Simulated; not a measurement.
The calculation used an electronic-structure code, DFT PBE, scalar-relativistic, plane waves, PAW. All cells share a 420 eV cutoff and Γ-centred k meshes spaced about 0.3 Å⁻¹ or finer (0.25 for metals, 2π included). No spin polarisation.

Energies over the elements count from the elements' standard structures at the same level, with no fitted energy shifts.

These are static total energies at zero pressure. Spin–orbit coupling, which can matter for Hf, is left out.

The competitors are the elements and 4 reference phases of this chemical system (from databases or known types: HfB, HfB12, HfB2, HfB3), relaxed at the same level; other known phases may be missing.

Problem. Suggest a crystal containing Hf and B that lies within 0.1 eV/atom of the hull of database phases or under it, and is metallic.

Solution. Hf₃B₂, space group P-6m2 (No. 187), at -0.572 eV/atom against the elements, with no gap on its mesh. Hf on a site of symmetry 3m has 6 B at 2.51 Å and 9 Hf at 3.16–3.21 Å; Hf on a site of symmetry -6m2 is surrounded by 12 Hf at 3.16–3.21 Å; B on its first site is surrounded by 3 B at 1.83 Å and 6 Hf at 2.51 Å; around B on its second site lie 3 B at 1.83 Å and 6 Hf at 2.51 Å.

```cif
data_structure
_symmetry_space_group_name_H-M 'P 1'
_symmetry_Int_Tables_number 1
_cell_length_a 3.1632
_cell_length_b 3.1632
_cell_length_c 8.7257
_cell_angle_alpha 90.000
_cell_angle_beta 90.000
_cell_angle_gamma 120.000
_cell_volume 75.61
loop_
_atom_site_label
_atom_site_type_symbol
_atom_site_fract_x
_atom_site_fract_y
_atom_site_fract_z
_atom_site_occupancy
Hf1 Hf 0.66667 0.33333 0.80220 1
Hf2 Hf 0.66667 0.33333 0.19780 1
Hf3 Hf 0.00000 0.00000 0.50000 1
B1 B 0.00000 0.00000 0.00000 1
B2 B 0.33333 0.66667 0.00000 1
```

The lowest competing mixture:

| phase | space group | source | share of atoms | ΔE_f (eV/atom) |
| --- | --- | --- | --- | --- |
| Hf | - | element | 0.4000 | -0.0012 |
| HfB2 | P6/mmm (No. 191) | COD | 0.6000 | -1.008 |

The lowest database cell of Hf (-0.0012) lies slightly below the reference, hence the non-zero entry.

The candidate lies 33 meV/atom above it (34 meV/atom from unrounded values). The candidate matches no cell in the subsets of the Crystallography Open Database and the Materials Project at hand. That margin is within the range where metastable phases are often made. Phonons aren't part of this comparison. It holds B–B nets (shortest 1.83 Å). Other answers may fit too; this one was computed.
